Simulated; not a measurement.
### Question
Monolayer Fe2OSTe (V2Se2O-type, P4mm in the vacuum cell, 5 atoms) is relaxed with the unnamed program at the PBE level (PAW). What in-plane lattice and thickness result?

### Answer
a = 3.807 Å; 3.33 Å between the outermost nuclei.

Electronic character: metallic. Work function: 4.36 from the upper, 5.41 eV from the lower vacuum level. Step of the vacuum level across the layer: 1.04 eV. Magnetic order: ferromagnetic. Net moment: 0.86 μB per atom.

The layer was typed in or built on a layer type; whether it exists free-standing was not checked. Symmetry was held in the PBE relaxation; its stability against distortions is not shown here. Spin order of the final state: ferromagnetic, chosen from 3 collinear starts compared on coarse meshes (ties went to the first, and starts can fall back to one state), not a proven ground state. No Hubbard U is applied. The compound may be a true metal, but semilocal functionals without U, or a wrong spin order, can also close a gap. Scalar-relativistic: spin–orbit coupling is off unless named, which matters more the heavier the elements.

Potentials: the later of the program's two PAW sets.
